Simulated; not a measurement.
Mg4Te3S:
```cif
data_Mg4STe3
_chemical_formula_sum 'Mg4 Te3 S1'
_space_group_name_H-M_alt 'Pmm2'
_space_group_IT_number 25
_space_group_name_Hall 'P 2 -2'
_cell_length_a 4.42764
_cell_length_b 8.91760
_cell_length_c 6.20212
_cell_angle_alpha 90.000
_cell_angle_beta 90.000
_cell_angle_gamma 90.000
loop_
_space_group_symop_operation_xyz
  'x, y, z'
  '-x, -y, z'
  '-x, y, z'
  'x, -y, z'
loop_
_atom_site_label
_atom_site_type_symbol
_atom_site_symmetry_multiplicity
_atom_site_Wyckoff_symbol
_atom_site_fract_x
_atom_site_fract_y
_atom_site_fract_z
_atom_site_occupancy
Mg1 Mg 2 g 0.00000 0.27369 0.98172 1
Mg2 Mg 1 c 0.50000 0.00000 0.48512 1
Mg3 Mg 1 d 0.50000 0.50000 0.54617 1
Te1 Te 2 h 0.50000 0.26420 0.25107 1
Te2 Te 1 a 0.00000 0.00000 0.75459 1
S1 S 1 b 0.00000 0.50000 0.74853 1
```

Relaxed at zero pressure with r²SCAN (plane waves, PAW).

### Question
The volume is raised by 6 % and shape and atoms relax at that volume. What pressure results, and how do the axes share the change?

### Answer
-2.1 GPa; a 1.9 %, b 1.8 %, c 2.2 %; the energy rises by 13 meV/atom.

### Question
The gap sampled on the k-mesh is 2.40 eV before. And after?

### Answer
2.32 eV.

### Question
Give the new structure.

### Answer

Space group Pmm2 (No. 25); a = 4.5123 Å, b = 9.0754 Å, c = 6.3387 Å, α = β = γ = 90.00°

```
atom  site  symmetry       x       y       z
----  ----  --------  ------  ------  ------
Mg      2g       m..  0.0000  0.2739  0.9825
Mg      1c       mm2  0.5000  0.0000  0.4866
Mg      1d       mm2  0.5000  0.5000  0.5437
Te      2h       m..  0.5000  0.2636  0.2507
Te      1a       mm2  0.0000  0.0000  0.7531
S       1b       mm2  0.0000  0.5000  0.7502
```

The phase is kept; no other phase was compared at this pressure.

The workflow started from a Materials Project entry (that database holds measured and hypothetical structures alike); the Crystallography Open Database copy checked does not list it. Its standing as an ambient phase is unchecked. Symmetry was held in the r²SCAN relaxation; whether a distortion lowers the energy is not shown. Spin–orbit coupling is left out wherever it is not named.

Potentials: the later of the program's two PAW sets.
